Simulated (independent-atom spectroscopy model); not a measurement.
Model calculation of the specular X-ray reflectivity by Parratt recursion with Névot-Croce roughness and Henke factors; no beam divergence or background; θ is the grazing angle of incidence, not 2θ. Photon energy 8047.8 eV (λ = 1.5406 Å).

Q: A film of Ni lies on GaAs (density 5.32 g/cm³, roughness 0.24 nm). What thickness, density and surface roughness give this curve?

```
θ (°)  log₁₀ R
 0.07     0.00
 0.09     0.00
 0.11    -0.01
 0.13    -0.01
 0.15    -0.01
 0.17    -0.01
 0.19    -0.01
 0.21    -0.01
 0.23    -0.01
 0.25    -0.02
 0.27    -0.02
 0.29    -0.02
 0.31    -0.03
 0.33    -0.03
 0.35    -0.04
 0.37    -0.06
 0.39    -0.23
 0.41    -0.47
 0.43    -1.18
 0.45    -0.84
 0.47    -1.19
 0.49    -1.55
 0.51    -1.20
 0.53    -1.56
 0.55    -2.06
 0.57    -1.58
 0.59    -1.66
 0.61    -2.31
 0.63    -2.18
 0.65    -1.86
 0.67    -2.06
 0.69    -2.78
 0.71    -2.46
 0.73    -2.16
 0.75    -2.35
 0.77    -3.08
 0.79    -2.84
 0.81    -2.45
 0.83    -2.56
 0.85    -3.19
```

A: The curve was made with thickness 45.9 nm, density 8.35 g/cm³ and roughness 0.89 nm. In a fit the fringe spacing fixes the thickness, the fringe contrast, and the critical angle where the film's is the higher one, the density, and the decay at high angle the roughness.
